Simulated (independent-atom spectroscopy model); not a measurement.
**X-ray reflectivity of CaF₂ / CdTe / Be / Rh / Si**

Model calculation of the specular X-ray reflectivity by Parratt recursion with Névot-Croce roughness and Henke factors; no beam divergence or background; θ is the grazing angle of incidence, not 2θ. Photon energy 17479.3 eV; layers from the top.

```csv
layer,density (g/cm³),thickness (nm),roughness of its top (nm)
CaF₂,2.86,40.9,0.62
CdTe,5.68,26.7,0.22
Be,1.85,8.33,0.51
Rh,11.38,1.59,0.53
Si,2.33,substrate,0.22
```

(θ (°), log₁₀ R): (0.060, 0.00), (0.070, -0.01), (0.080, -0.01), (0.090, -0.01), (0.100, -0.02), (0.110, -0.03), (0.120, -0.49), (0.130, -0.11), (0.140, -0.39), (0.150, -0.27), (0.160, -1.68), (0.170, -1.12), (0.180, -0.74), (0.190, -0.75), (0.200, -1.45), (0.210, -1.24), (0.220, -1.40), (0.230, -1.03), (0.240, -1.66), (0.250, -1.65), (0.260, -2.26), (0.270, -1.68), (0.280, -1.70), (0.290, -2.45), (0.300, -2.14), (0.310, -2.55), (0.320, -1.75), (0.330, -1.99), (0.340, -2.09), (0.350, -2.04), (0.360, -2.23), (0.370, -1.77), (0.380, -1.92), (0.390, -2.00), (0.400, -2.01), (0.410, -2.35), (0.420, -2.00), (0.430, -2.09), (0.440, -2.21), (0.450, -2.21)

The reflectivity stays below one half from 0.16° on. Away from its ends the grid shows 11 minima deeper than 0.02 in log₁₀ R, and log₁₀ R is -2.2 at 0.45°. Above the critical angle this step would barely resolve the fastest fringes.
